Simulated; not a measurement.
The guess for RuCN3 was proposed by analogy with related compounds (P6_3/mmc, No. 194). Its size is a guess.

```cif
data_structure
_symmetry_space_group_name_H-M 'P6_3/mmc'
_symmetry_Int_Tables_number 194
_cell_length_a 4.7000
_cell_length_b 4.7000
_cell_length_c 5.7000
_cell_angle_alpha 90.000
_cell_angle_beta 90.000
_cell_angle_gamma 120.000
_cell_volume 109.04
loop_
_atom_site_label
_atom_site_type_symbol
_atom_site_symmetry_multiplicity
_atom_site_Wyckoff_symbol
_atom_site_fract_x
_atom_site_fract_y
_atom_site_fract_z
_atom_site_occupancy
Ru1 Ru 2 a 0.00000 0.00000 0.50000 1
C1 C 2 c 0.33333 0.66667 0.25000 1
N1 N 6 h 0.66600 0.83300 0.25000 1
```

Method: DFT PBE, scalar-relativistic, plane waves, PAW. Cutoff 420 eV, Gaussian smearing, Γ-centred meshes. Cell and atoms relax first on a coarse mesh, the cell is then made exact in the group found at 0.06 to 0.08 Å, and last on a converged mesh; the steps can't lower the symmetry of their start. Collinear spin, starting moments Ru 1.0 (×2) μB; the moments died out early, so the last step has no spin.

A guess keeps its type if space group and coordination stay and the shape of the cell changes little (axis ratios within about 15 %, angles within 6°); the volume may change.

Q: Does this structure survive the relaxation?

A: It keeps its type. The symmetry stays P6_3/mmc (No. 194). The volume per atom grows by 3.4 %, from 10.9 to 11.3 Å³. The shortest distance goes from 1.35 Å (C–N) to 1.34 Å (C–N). The ratio c/a of the conventional cell changes by a factor of 0.88. Counting neighbours within 15 % of an atom's shortest distance, the start has C 3, N 1, Ru 6 and the end C 3, N 1, Ru 6.

The last run used a 6×6×6 mesh for its 10-atom cell and Gaussian smearing of 0.10 eV. Symmetry constrained the relaxation, so the result can be a saddle point. Another cell of the same search, in R-3c, lies 162 meV/atom lower, so this cell isn't the stable form at this level.

Run times: 3 of the runs behind this (PBE cell relaxation; inputs of 10 atoms) took 30 s to 4.3 min of wall time each, on one thread of AMD EPYC 7R43 (Zen 3). Launch command: `dft run input.yaml --threads 1 --pin off --max-ram 2560MiB --backend cpu --events-out ev --progress --plain --runs-dir out`. The hosts were shared, so the times are rough. The program was a development build.
